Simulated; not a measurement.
Input:

Input:
```yaml
crystal:
  lattice:
    - [-2.1134390787, 2.1134390787, 2.1037873638]
    - [2.1134390787, -2.1134390787, 2.1037873638]
    - [2.1134390787, 2.1134390787, -2.1037873638]
  atoms:
    - { symbol: Ca, position: [0.5, 0.5, 0.0] }
kpoints:
  mp_grid: { grid: [14, 14, 14] }
basis: { xc_grid: 2 }
hamiltonian:
  xc: lda
  pseudopotentials: { paw: { folder: ./paw }, kind: paw }
scf:
  occupations: { method: gaussian, width: 0.1 }
relax:
  f_tol: 0.002
  max_steps: 60
  cell: { stress_tol: 0.004 }
output: { eigenvalues: true }
```

Output (shortened):

```
Pseudopotential: Ca, paw, valence charge 10
Functional definition: SPW92
Crystal: 1 atoms, lattice volume = 37.587 Å³
Basis set: ecut = 420 eV, 683 PW (Γ), exchange–correlation on 50×50×50 points (8 copies of the dense FFT grid, shifted against one another)
Bands: 9, of which v1, the nominal top of the filled ones, is band 5 counted from 1 (4 counted from 0)
Symmetry: 16 space group operations
Space group: I4/mmm (ITA 139), of the structure as read, at distance tolerance 3.3e-5 Å
k-points: 244 of 2744
SCF iter   1: F=—  HF=-1772.599614 eV  |F-HF|=—  |Δ(HF+E_count)|=         —  Δρ=5.71e-3  dr2=9.69e-3  ethr=3.10e-3  ⟨swp⟩=6.1  Hψ=18312  notcnv=0
preconditioner: auto → Kerker (q_TF=auto, 2.188 Å⁻¹)
SCF iter   2: F=—  HF=-1772.597753 eV  |F-HF|=—  |Δ(HF+E_count)|=   1.86e-3  Δρ=3.54e-3  dr2=3.32e-3  ethr=9.69e-5  ⟨swp⟩=1.8  Hψ=4512  notcnv=0
SCF iter   3: F=—  HF=-1772.598193 eV  |F-HF|=—  |Δ(HF+E_count)|=   4.40e-4  Δρ=6.70e-4  dr2=1.47e-4  ethr=3.32e-5  ⟨swp⟩=2.0  Hψ=2485  notcnv=0
SCF iter   4: F=—  HF=-1772.598285 eV  |F-HF|=—  |Δ(HF+E_count)|=   9.15e-5  Δρ=1.34e-4  dr2=6.77e-6  ethr=1.47e-6  ⟨swp⟩=2.0  Hψ=2450  notcnv=0
SCF iter   5: F=—  HF=-1772.598288 eV  |F-HF|=—  |Δ(HF+E_count)|=   3.12e-6  Δρ=1.90e-5  dr2=2.19e-7  ethr=6.77e-8  ⟨swp⟩=1.9  Hψ=2415  notcnv=0
SCF iter   6: F=-1772.598288 eV  HF=-1772.598288 eV  |F-HF|=4.80e-11  |Δ(HF+E_count)|=   3.70e-8  Δρ=3.21e-6  dr2=4.39e-9  ethr=1.00e-9  ⟨swp⟩=5.0  Hψ=11472  notcnv=0
SCF 1 converged in 6 iterations: F = -1772.598288 eV  dr2 = 4.39e-9
relax step   1: F+E_penalty+E_count = -1772.59828798 eV  Δ(F+E_penalty+E_count) = +0.000e0 eV  max|allowed force component| = 0.000e0 eV/Å  Δτ_max = 0.0000 Å  P = -0.053 GPa  Ω = 37.587 Å³  (6 SCF iters, dr2 threshold 1.00e-7 eV, accepted)
Crystal: 1 atoms, lattice volume = 37.540 Å³
iter 1 solved again at ethr=8.31e-10 eV; its pass at ethr=3.10e-3 eV (dr2=8.31e-8 eV) is discarded
SCF iter   1: F=—  HF=-1772.598301 eV  |F-HF|=—  |Δ(HF+E_count)|=         —  Δρ=1.41e-5  dr2=6.39e-8  ethr=8.31e-10  ⟨swp⟩=3.5  Hψ=19459  notcnv=0
preconditioner: auto → Kerker (q_TF=auto, 2.188 Å⁻¹)
SCF iter   2: F=—  HF=-1772.598301 eV  |F-HF|=—  |Δ(HF+E_count)|=  3.58e-10  Δρ=9.13e-6  dr2=2.74e-8  ethr=6.39e-10  ⟨swp⟩=1.0  Hψ=2210  notcnv=0
SCF iter   3: F=-1772.598301 eV  HF=-1772.598301 eV  |F-HF|=1.68e-10  |Δ(HF+E_count)|=   1.79e-9  Δρ=1.19e-6  dr2=7.84e-10  ethr=7.58e-11  ⟨swp⟩=2.9  Hψ=7403  notcnv=0
SCF 2 converged in 3 iterations: F = -1772.598301 eV  dr2 = 7.84e-10
relax step   2: F+E_penalty+E_count = -1772.59830135 eV  Δ(F+E_penalty+E_count) = -1.338e-5 eV  max|allowed force component| = 0.000e0 eV/Å  Δτ_max = 0.0000 Å  P = -0.029 GPa  Ω = 37.540 Å³  energy of the carried Pulay correction = +1.179e-6 eV  (3 SCF iters, …
Crystal: 1 atoms, lattice volume = 37.481 Å³
iter 1 solved again at ethr=2.69e-9 eV; its pass at ethr=3.10e-3 eV (dr2=2.69e-7 eV) is discarded
SCF iter   1: F=—  HF=-1772.598308 eV  |F-HF|=—  |Δ(HF+E_count)|=         —  Δρ=2.19e-5  dr2=1.86e-7  ethr=2.69e-9  ⟨swp⟩=3.2  Hψ=19043  notcnv=0
preconditioner: auto → Kerker (q_TF=auto, 2.189 Å⁻¹)
SCF iter   2: F=—  HF=-1772.598308 eV  |F-HF|=—  |Δ(HF+E_count)|=   3.35e-9  Δρ=1.45e-5  dr2=8.33e-8  ethr=1.86e-9  ⟨swp⟩=1.0  Hψ=2196  notcnv=0
SCF iter   3: F=-1772.598308 eV  HF=-1772.598308 eV  |F-HF|=3.72e-10  |Δ(HF+E_count)|=  3.53e-10  Δρ=1.51e-6  dr2=1.25e-9  ethr=2.48e-11  ⟨swp⟩=3.1  Hψ=8088  notcnv=0
SCF 3 converged in 3 iterations: F = -1772.598308 eV  dr2 = 1.25e-9
relax step   3: F+E_penalty+E_count = -1772.59830836 eV  Δ(F+E_penalty+E_count) = -7.010e-6 eV  max|allowed force component| = 0.000e0 eV/Å  Δτ_max = 0.0000 Å  P = +0.001 GPa  Ω = 37.481 Å³  energy of the carried Pulay correction = +2.644e-6 eV  (3 SCF iters, …
Crystal: 1 atoms, lattice volume = 37.480 Å³
iter 1 solved again at ethr=2.90e-10 eV; its pass at ethr=3.10e-3 eV (dr2=2.90e-8 eV) is discarded
SCF iter   1: F=—  HF=-1772.598309 eV  |F-HF|=—  |Δ(HF+E_count)|=         —  Δρ=4.02e-6  dr2=1.02e-8  ethr=2.90e-10  ⟨swp⟩=2.8  Hψ=18681  notcnv=0
preconditioner: auto → Kerker (q_TF=auto, 2.189 Å⁻¹)
SCF iter   2: F=—  HF=-1772.598309 eV  |F-HF|=—  |Δ(HF+E_count)|=  5.91e-10  Δρ=2.76e-6  dr2=5.05e-9  ethr=1.02e-10  ⟨swp⟩=1.0  Hψ=2196  notcnv=0
SCF iter   3: F=-1772.598309 eV  HF=-1772.598309 eV  |F-HF|=4.55e-13  |Δ(HF+E_count)|=  5.25e-10  Δρ=3.13e-7  dr2=2.11e-11  ethr=1.00e-12  ⟨swp⟩=3.6  Hψ=7997  notcnv=0
SCF 4 converged in 3 iterations: F = -1772.598309 eV  dr2 = 2.11e-11
relax step   4: F+E_penalty+E_count = -1772.59830854 eV  Δ(F+E_penalty+E_count) = -1.779e-7 eV  max|allowed force component| = 0.000e0 eV/Å  Δτ_max = 0.0000 Å  P = +0.001 GPa  Ω = 37.480 Å³  energy of the carried Pulay correction = +2.660e-6 eV  (3 SCF iters, …
Crystal: 1 atoms, lattice volume = 37.478 Å³
iter 1 solved again at ethr=1.62e-7 eV; its pass at ethr=3.10e-3 eV (dr2=1.62e-5 eV) is discarded
SCF iter   1: F=—  HF=-1772.598311 eV  |F-HF|=—  |Δ(HF+E_count)|=         —  Δρ=8.50e-5  dr2=4.05e-6  ethr=1.62e-7  ⟨swp⟩=3.1  Hψ=19017  notcnv=0
preconditioner: auto → Kerker (q_TF=auto, 2.189 Å⁻¹)
SCF iter   2: F=—  HF=-1772.598311 eV  |F-HF|=—  |Δ(HF+E_count)|=   5.14e-7  Δρ=5.65e-5  dr2=1.99e-6  ethr=4.05e-8  ⟨swp⟩=1.0  Hψ=2196  notcnv=0
SCF iter   3: F=—  HF=-1772.598311 eV  |F-HF|=—  |Δ(HF+E_count)|=   1.24e-7  Δρ=8.70e-6  dr2=3.95e-8  ethr=1.99e-8  ⟨swp⟩=1.0  Hψ=2196  notcnv=0
SCF iter   4: F=—  HF=-1772.598311 eV  |F-HF|=—  |Δ(HF+E_count)|=   2.63e-7  Δρ=8.44e-7  dr2=1.67e-10  ethr=3.95e-10  ⟨swp⟩=1.1  Hψ=2252  notcnv=0
SCF iter   5: F=-1772.598311 eV  HF=-1772.598311 eV  |F-HF|=4.09e-12  |Δ(HF+E_count)|=  8.80e-11  Δρ=1.78e-7  dr2=6.95e-12  ethr=1.00e-12  ⟨swp⟩=4.1  Hψ=6705  notcnv=0
SCF 5 converged in 5 iterations: F = -1772.598311 eV  dr2 = 6.95e-12
relax step   5: F+E_penalty+E_count = -1772.59831085 eV  Δ(F+E_penalty+E_count) = -2.312e-6 eV  max|allowed force component| = 0.000e0 eV/Å  Δτ_max = 0.0000 Å  P = +0.002 GPa  Ω = 37.478 Å³  energy of the carried Pulay correction = +2.731e-6 eV  (5 SCF iters, …
Crystal: 1 atoms, lattice volume = 37.481 Å³
iter 1 solved again at ethr=1.78e-9 eV; its pass at ethr=3.10e-3 eV (dr2=1.78e-7 eV) is discarded
SCF iter   1: F=—  HF=-1772.598311 eV  |F-HF|=—  |Δ(HF+E_count)|=         —  Δρ=8.86e-6  dr2=4.39e-8  ethr=1.78e-9  ⟨swp⟩=3.1  Hψ=18858  notcnv=0
preconditioner: auto → Kerker (q_TF=auto, 2.189 Å⁻¹)
SCF iter   2: F=—  HF=-1772.598311 eV  |F-HF|=—  |Δ(HF+E_count)|=   2.44e-9  Δρ=5.89e-6  dr2=2.16e-8  ethr=4.39e-10  ⟨swp⟩=1.0  Hψ=2196  notcnv=0
SCF iter   3: F=—  HF=-1772.598311 eV  |F-HF|=—  |Δ(HF+E_count)|=   2.10e-9  Δρ=8.25e-7  dr2=1.34e-10  ethr=2.16e-10  ⟨swp⟩=1.0  Hψ=2196  notcnv=0
SCF iter   4: F=—  HF=-1772.598311 eV  |F-HF|=—  |Δ(HF+E_count)|=  5.91e-12  Δρ=9.17e-8  dr2=2.09e-12  ethr=1.34e-12  ⟨swp⟩=1.6  Hψ=2773  notcnv=0
SCF iter   5: F=-1772.598311 eV  HF=-1772.598311 eV  |F-HF|=2.27e-13  |Δ(HF+E_count)|=  4.55e-13  Δρ=1.70e-8  dr2=7.66e-14  ethr=1.00e-12  ⟨swp⟩=4.4  Hψ=6828  notcnv=0
SCF 6 converged in 5 iterations: F = -1772.598311 eV  dr2 = 7.66e-14
relax step   6: F+E_penalty+E_count = -1772.59831082 eV  Δ(F+E_penalty+E_count) = +3.030e-8 eV  max|allowed force component| = 0.000e0 eV/Å  Δτ_max = 0.0000 Å  P = +0.000 GPa  Ω = 37.481 Å³  energy of the carried Pulay correction = +2.658e-6 eV  (5 SCF iters, accepted)
Crystal: 1 atoms, lattice volume = 37.481 Å³
iter 1 solved again at ethr=9.09e-9 eV; its pass at ethr=3.10e-3 eV (dr2=9.09e-7 eV) is discarded
SCF iter   1: F=—  HF=-1772.598308 eV  |F-HF|=—  |Δ(HF+E_count)|=         —  Δρ=4.08e-6  dr2=3.80e-10  ethr=9.09e-9  ⟨swp⟩=3.0  Hψ=25552  notcnv=0
preconditioner: auto → Kerker (q_TF=auto, 2.189 Å⁻¹)
SCF iter   2: F=—  HF=-1772.598308 eV  |F-HF|=—  |Δ(HF+E_count)|=   4.32e-9  Δρ=2.08e-6  dr2=9.63e-11  ethr=3.80e-12  ⟨swp⟩=2.2  Hψ=3259  notcnv=0
SCF iter   3: F=—  HF=-1772.598308 eV  |F-HF|=—  |Δ(HF+E_count)|=   1.25e-9  Δρ=6.71e-8  dr2=3.29e-13  ethr=9.63e-13 (applied; sched 1.00e-12)  ⟨swp⟩=1.0  Hψ=2202  notcnv=0
SCF iter   4: F=-1772.598308 eV  HF=-1772.598308 eV  |F-HF|=9.09e-13  |Δ(HF+E_count)|=  2.27e-13  Δρ=1.15e-8  dr2=1.77e-14  ethr=1.00e-12  ⟨swp⟩=4.4  Hψ=8106  notcnv=0
SCF 7 converged in 4 iterations: F = -1772.598308 eV  dr2 = 1.77e-14
relax step   7: F+E_penalty+E_count = -1772.59830827 eV  Δ(F+E_penalty+E_count) = +2.557e-6 eV  max|allowed force component| = 0.000e0 eV/Å  Δτ_max = 0.0000 Å  P = +0.000 GPa  Ω = 37.481 Å³  stress off target by 4.09e-4 GPa  SCF on the basis re-selected at …
basis re-selected at this cell: Δ(F+E_penalty+E_count) = +2.557e-6 eV, ΔP =  0.000 GPa vs the last step
SCF converged after 4 iterations
Stability not checked: this state was not tested for a lower state beside it, because too few of the mixer's solves of this state at the end of the SCF gave a …
Free energy (F): -1772.598308 eV
Harris-Foulkes:  -1772.598308 eV  (|F-HF|=9.09e-13)
Internal energy: -1772.592389 eV  (E = F + TS)
E sigma→0 (E₀):  -1772.595348 eV
Entropy (-TS):   -0.005920 eV (-5.920 meV/atom)
Fermi energy:    5.667765 eV
--- Per-component energies (eV) ---
  E_band       = -164.756075
  E_kinetic    = 252.475085
  E_local      = -818.148551  (includes V_loc(G=0)·N_el)
  E_nonlocal   = 93.680601
  E_hartree    = 268.527779
  E_xc         = -124.982995
  E_vxc        = -156.319315  (∫ρ·V_xc dr)
  E_paw        = -823.005849  (= ΣΔE_a)
  E_vpaw       = -73.499451  (= ΣTr[D̂ρ^β])
  E_aug_tail   = -0.000003  (compensation charges beyond the density's cutoff)
  E_ewald      = -621.421620
  E_core_change = 0.283166  (= ΣΔE_core)
  E_smearing   = -0.005920  (= −TS)
  E_closure    =  0.000000  (closes the sum)
  Σ components = -1772.598308   (vs F -1772.598308, Δ=0.00e0)
  [band-id]    e_kinetic+e_local+e_nonlocal+2·e_hartree+e_vxc+e_vpaw+e_augmentation_tail = -164.756078   (vs E_band -164.756075, Δ=-2.44e-6)
--- Forces (eV/Å), atoms counted from 1 ---
  atom   1  Ca     0.00000000     0.00000000     0.00000000
  max |Σ_I F_I| component: 0.0 eV/Å
--- Stress (GPa, compression-positive) ---
        0.000285       0.000000       0.000000
        0.000000       0.000285       0.000000
        0.000000       0.000000       0.000409
  P = ⅓ Tr σ = 0.0003 GPa (0.003 kbar)
--- Band table (eV; the first three rows and the last of 244) ---
  k-point 0: bands = ["-35.7458", "-16.8775", "-16.8775", "-16.8775", "1.3914", "8.0002", "8.0006", "8.0006", "9.2087"]
  k-point 1: bands = ["-35.7444", "-16.8889", "-16.8812", "-16.8775", "1.4941", "7.9354", "7.9633", "8.0813", "9.1280"]
  k-point 2: bands = ["-35.7407", "-16.9205", "-16.8914", "-16.8776", "1.7956", "7.7616", "7.7980", "8.3186", "8.9944"]
  k-point 243: bands = ["-35.6984", "-17.0351", "-17.0351", "-17.0350", "5.5352", "5.5354", "10.0829", "10.0829", "10.0842"]
--- Relaxed structure (6 steps of the walk, 6 accepted, 1 SCFs on fresh bases) ---
  F+E_penalty+E_count = -1772.59830827 eV   max|allowed force component| = 0.000e0 eV/Å   (the final SCF, on the basis selected at the relaxed cell)
  cell:  # Å, volume = 37.4806 Å³
    - [-2.1082672096440205, 2.1082672096440205, 2.10811737788261]
    - [2.1082672096440205, -2.1082672096440205, 2.10811737788261]
    - [2.1082672096440205, 2.1082672096440205, -2.10811737788261]
  atoms:
    - { symbol: Ca, position: [0.5000000000000001, 0.5000000000000001, 0.0] }
```

Cost: roughly 60 core-seconds on shared cores.

Space group Im-3m (bcc (W type)). This is a known high-temperature phase of the composition, computed here at zero pressure and temperature. The starting cell was slightly tetragonal (I4/mmm), and the LDA relaxation brought it to bcc almost exactly; whether a distortion of another kind lowers the energy is not shown.

Potentials: the earlier of the program's two PAW sets. The files were generated under PBE; for other functionals the program regenerates the frozen cores, and for LDA and PBEsol the local potential too.

The program is a plane-wave DFT code.
